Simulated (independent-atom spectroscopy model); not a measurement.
Calculated thin-foil intensities (RBEB ionisation, xraylib yields and rates) for an ideal detector. Only a fixed set of main lines is modelled (Kα, Kβ; from Sc Lℓ, Lη, Lα, Lβ1-4,6,15, Lγ1-3; from Gd Mα and Mβ, which are rough), and Siegbahn partners within 80 eV are merged at their weighted mean. Lines under 0.5 % are left out. Conditions: 200 keV beam, spectrum up to 40 keV.

Task: Every element of the compound shows at least one peak. Which elements are present, and in what ratio?

```tsv
energy (keV)	relative intensity
0.392	37.8
0.500	1.8
0.510	0.53
0.572	11.3
0.581	3.5
0.652	0.79
1.582	4.0
1.649	1.5
1.806	100.0
1.872	42.9
1.902	0.59
1.943	5.9
2.196	0.75
5.412	22.1
5.947	2.8
14.142	58.5
15.832	9.3
16.085	1.2
```

In this model the signal per atom, relative to the largest, is 0.425 for the peak at 0.392, 0.993 for the peak at 5.412, 1.00 for the peak at 1.806.

Result: Sr₉Cr₂N₈. Assignments: 0.392 N Kα1,2, 0.500 Cr Lℓ, 0.510 Cr Lη, 0.572 Cr Lα1,2, 0.581 Cr Lβ1, 0.652 Cr Lβ3,4, 1.582 Sr Lℓ, 1.649 Sr Lη, 1.806 Sr Lα1,2, 1.872 Sr Lβ1, 1.902 Sr Lβ6, 1.943 Sr Lβ3,4, 2.196 Sr Lγ2,3, 5.412 Cr Kα1,2, 5.947 Cr Kβ1,3, 14.142 Sr Kα1,2, 15.832 Sr Kβ1,3, 16.085 Sr Kβ2. Intensity over signal per atom gives N 37.8/0.425 ≈ 89, Cr 22.1/0.993 ≈ 22, Sr 100.0/1.00 ≈ 100, in the ratio 8 : 2 : 9.
